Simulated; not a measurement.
# What DFT gives for NaZn4As3

```xyz
8
Lattice="2.0294 3.6792 -0.0489 -2.0767 3.7065 -0.0803 0.0981 -2.6578 11.5857" Properties=species:S:1:pos:R:3 pbc="T T T"
Na    0.0229    2.3856    5.7197
Zn    0.0205   -0.0289    3.2189
Zn    0.0668    4.7924    8.2736
Zn    0.0617   -0.1761   10.3859
Zn    0.0129    4.8804    1.0400
As    0.0786   -0.1806    7.8146
As   -0.0297    4.8888    3.6223
As   -0.0198    7.3113   -0.0841
```

Level: a composed functional ({exchange: {b88: 0.73, pbe: 0.27}, correlation: lyp}), no spin polarisation; 420 eV; 5×5×2 (shifted by 0, 0.5, 0.5 steps) mesh; fermi-dirac occupations (width 0.1 eV); the program, fixed geometry.

(1) Which orbitals make up the band edges?

(2) Is the cell too large or too small?

(3) Which element gives electrons and which takes them?

(4) Which atom feels the largest force, and which way?

(5) What do density and ELF say about some of the short contacts?

(6) Metal or insulator? Give the gap.

Origin: a known structure type with other elements, at an estimated volume, so it need not be a known compound. Caveats: an odd or shifted mesh can miss the band edges, so this level's true gap may be smaller; forces of this functional can be a tenth off on these datasets.

Results:

(1) Within 0.7 eV of the edges, the states project mainly on As p (89 %) below the gap and on Zn s (45 %) and As p (30 %) above it.

(2) The pressure is 1.6 GPa (compression positive), so with the atoms held at these fractions the cell would first expand. The principal stresses -0.4, 1.3, 4.0 GPa differ, so its shape would change too.

(3) Bader charges in e: Na +0.82, Zn +0.42 to +0.48, As -0.90 to -0.81. In the mean Na gives up most and As takes most.

(4) The largest is on As7: 0.37 eV/Å, components (0.22, 0.26, -0.16). It makes 139° with the line to a nearest neighbour, Zn2 at 2.41 Å, pointing away from it.

(5) Zn–As at 2.41 Å: least valence density 0.46 e/Å³ and ELF 0.41 there. Na–As at 3.07 Å: least valence density 0.07 e/Å³ and ELF 0.04 there, a closed-shell (ionic or weak) contact. Na–Zn at 3.48 Å: least valence density 0.04 e/Å³ and ELF 0.03 there, so no covalent bond. These are pseudo-fields; inside the PAW spheres they differ from the all-electron ones.

(6) The gap on the k mesh is 0.39 eV; the mesh may miss the band edges, so the true gap of this level can be smaller.

The run behind this (8 atoms in its input) took 2.1 min (wall time) on one thread (processor not recorded). The program was a development build.
